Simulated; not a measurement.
A starting guess for Y:

```
CELL_PARAMETERS angstrom
      0.00000     3.74457     3.74457
      3.74457     0.00000     3.74457
      3.74457     3.74457     0.00000
ATOMIC_POSITIONS crystal
  Y  0.00000 0.00000 0.00000
  Y  0.25000 0.25000 0.25000
```

Q: What pressure does PBEsol in a plane-wave PAW code find here?

A: -1.7 GPa.

Q: Cell and atoms are relaxed under the start's symmetry. What changes?

A: The volume shrinks by 25.1 % and the energy changes by -101 meV/atom; space group Fd-3m. Structure at the end of this first relaxation, on a coarse k-mesh:
```
CELL_PARAMETERS angstrom
      0.00000     3.40046     3.40046
      3.40046     0.00000     3.40046
      3.40046     3.40046     0.00000
ATOMIC_POSITIONS crystal
  Y  0.00000 0.00000 0.00000
  Y  0.25000 0.25000 0.25000
```

The start of the workflow was typed in or built on a structure type; neither database checked (COD, Materials Project) lists it. It is not the phase usual at ambient conditions (space group No. 194). The cell was relaxed with PBEsol under the symmetry of its start. At this level the phase is mechanically unstable. No spin polarisation was allowed.

Potentials: the earlier of the program's two PAW sets. The files were generated under PBE; for other functionals the program regenerates the frozen cores, and for LDA and PBEsol the local potential too.
